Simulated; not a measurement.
GaAgSe2:
Space group I-42d (No. 122); a = b = 5.9160 Å, c = 11.1048 Å, α = β = γ = 90.00°

```json
[
 {"atom": "Ag", "site": "4a", "symmetry": "-4..", "x": "0.0000", "y": "0.0000", "z": "0.0000"},
 {"atom": "Ga", "site": "4b", "symmetry": "-4..", "x": "0.0000", "y": "0.0000", "z": "0.5000"},
 {"atom": "Se", "site": "8d", "symmetry": ".2.", "x": "0.2751", "y": "0.2500", "z": "0.1250"}
]
```
(The calculation used a cell of 8 atoms; values per cell refer to that cell.)

Relaxed with PBEsol.

Question: Which orbitals make up the states near the band edges in PBEsol in a plane-wave PAW code?

Answer: Top 1 eV of the valence band: Se 4p 67 %, Ag 4d 25 %. Bottom 1 eV of the conduction band: Se 4p 35 %, Ga 4s 22 %, Ag 5s 21 %, Se 4s 15 %. Projections are on Löwdin-orthogonalised atomic valence shells; empty p or d shells of many metals are not among them.

Question: Tabulate the density of states.

Answer: States/eV per cell of 8 atoms, in 0.25 eV bins, energy from the valence-band maximum.

| E (eV) | total | Se 4p | Ag 4d | Ga 4p |
|---|---|---|---|---|
| -7.85 | 0.00 | 0.00 | 0.00 | 0.00 |
| -7.60 | 0.00 | 0.00 | 0.00 | 0.00 |
| -7.35 | 0.57 | 0.26 | 0.01 | 0.00 |
| -7.10 | 2.42 | 1.11 | 0.05 | 0.04 |
| -6.85 | 4.29 | 1.99 | 0.12 | 0.11 |
| -6.60 | 1.36 | 0.64 | 0.06 | 0.05 |
| -6.35 | 3.22 | 1.48 | 0.28 | 0.11 |
| -6.10 | 3.01 | 1.37 | 0.32 | 0.10 |
| -5.85 | 0.96 | 0.46 | 0.07 | 0.03 |
| -5.60 | 0.16 | 0.08 | 0.01 | 0.00 |
| -5.35 | 0.00 | 0.00 | 0.00 | 0.00 |
| -5.10 | 0.00 | 0.00 | 0.00 | 0.00 |
| -4.85 | 6.60 | 3.32 | 1.72 | 1.06 |
| -4.60 | 9.43 | 4.33 | 3.60 | 0.94 |
| -4.35 | 12.59 | 4.80 | 6.70 | 0.65 |
| -4.10 | 18.96 | 5.90 | 11.83 | 0.70 |
| -3.85 | 13.25 | 4.57 | 7.47 | 0.56 |
| -3.60 | 14.51 | 4.15 | 9.08 | 0.67 |
| -3.35 | 10.10 | 1.66 | 7.76 | 0.37 |
| -3.10 | 10.53 | 2.10 | 7.29 | 0.60 |
| -2.85 | 8.20 | 2.65 | 4.26 | 0.79 |
| -2.60 | 7.18 | 2.85 | 3.08 | 0.89 |
| -2.35 | 2.84 | 1.19 | 1.19 | 0.27 |
| -2.10 | 5.65 | 2.52 | 2.25 | 0.36 |
| -1.85 | 6.22 | 3.16 | 2.16 | 0.35 |
| -1.60 | 7.10 | 3.91 | 2.29 | 0.41 |
| -1.35 | 6.75 | 4.03 | 1.90 | 0.33 |
| -1.10 | 4.47 | 2.81 | 1.19 | 0.16 |
| -0.85 | 5.43 | 3.50 | 1.41 | 0.19 |
| -0.60 | 5.54 | 3.75 | 1.36 | 0.15 |
| -0.35 | 4.20 | 2.94 | 1.02 | 0.09 |
| -0.10 | 0.46 | 0.33 | 0.11 | 0.01 |
| 0.15 | 0.00 | 0.00 | 0.00 | 0.00 |
| 0.40 | 0.01 | 0.00 | 0.00 | 0.00 |
| 0.65 | 0.03 | 0.01 | 0.00 | 0.00 |
| 0.90 | 0.09 | 0.03 | 0.00 | 0.00 |
| 1.15 | 0.17 | 0.06 | 0.01 | 0.00 |
| 1.40 | 0.37 | 0.14 | 0.01 | 0.01 |
| 1.65 | 2.16 | 0.75 | 0.04 | 0.23 |
| 1.90 | 3.37 | 1.30 | 0.07 | 0.33 |
| 2.15 | 3.26 | 1.31 | 0.07 | 0.35 |
| 2.40 | 2.76 | 0.97 | 0.06 | 0.52 |
| 2.65 | 3.55 | 1.02 | 0.06 | 0.99 |
| 2.90 | 1.98 | 0.39 | 0.03 | 0.81 |
| 3.15 | 3.54 | 0.51 | 0.03 | 1.53 |
| 3.40 | 6.57 | 0.93 | 0.05 | 2.60 |
| 3.65 | 3.68 | 0.61 | 0.03 | 1.35 |
| 3.90 | 3.11 | 0.55 | 0.02 | 1.10 |
| 4.15 | 3.55 | 0.65 | 0.02 | 1.24 |
| 4.40 | 4.30 | 0.86 | 0.02 | 1.49 |
| 4.65 | 5.49 | 1.03 | 0.03 | 1.92 |
| 4.90 | 3.86 | 0.69 | 0.02 | 1.10 |

The PBEsol relaxation kept the symmetry of its start. The run is not spin-polarised. Scalar-relativistic: spin–orbit coupling is off unless named, which matters more the heavier the elements.

Potentials: the later of the program's two PAW sets.
